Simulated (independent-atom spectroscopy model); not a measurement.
# Ion backscattering of NdPt

Material: NdPt, density 11.982 g/cm³ (from a cell in the Crystallography Open Database). Simulated ion backscattering from a thin film (Rutherford cross sections with L'Ecuyer screening, mean atomic weights, no energy loss or resonances); ideal resolution, and atoms about as light as the ion give no peak.

Input settings:

```yaml
task: "rbs"
elements: ["Nd", "Pt"]
counts: [1, 1]
density: 11.982   # g/cm^3
ion: "He"
ion_energy: 2.3   # MeV
scattering_angle: 120   # deg
```

Conditions: 2.3 MeV ⁴He ions, scattering angle 120°.

| energy (keV) | assignment | relative intensity | kinematic factor | cross section (b/sr) |
| --- | --- | --- | --- | --- |
| 2116 | Nd | 59.4 | 0.9201 | 6.20 |
| 2163 | Pt | 100.0 | 0.9403 | 10.4 |

Problem. How do the shares of the listed intensity compare with the atomic fractions?

Solution. Pt: 62.7 % of the intensity, 50.0 % of the atoms; Nd: 37.3 % of the intensity, 50.0 % of the atoms. The Rutherford cross section grows roughly as Z².
